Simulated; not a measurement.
In r²SCAN in a plane-wave PAW code, Cs$_{2}$PtC$_{2}$ in the trigonal phase (P-3m1; Cs on 2d, Pt on 1a, C on 2c) relaxes to a = 5.687 Å, c = 5.220 Å. Its formation energy from the elements is -0.18 eV/atom, with no fitted shifts.

The Kohn–Sham gap is 1.37 eV (indirect). The valence maximum lies at L and the conduction minimum at A. HSE06 on the same cell gives 1.93 eV. Gap from r²SCAN with spin–orbit coupling: 0.99 eV. The hole mass is 0.14, 3.4, 10.0 mₑ (principal values).

An equation-of-state fit gives a bulk modulus of 26.8 GPa.

The first step of the workflow began from a Materials Project structure, measured or hypothetical; the Crystallography Open Database files this formula in space group No. 164, but the cells were not matched. Whether it is the stable phase at ambient conditions was not checked. The r²SCAN relaxation kept the symmetry of its start; whether a distortion lowers the energy is not shown. No spin polarisation was allowed. The references are the lowest solids computed at this level, not always the standard phases. Spin–orbit coupling is left out wherever it is not named.

Potentials: the later of the program's two PAW sets.
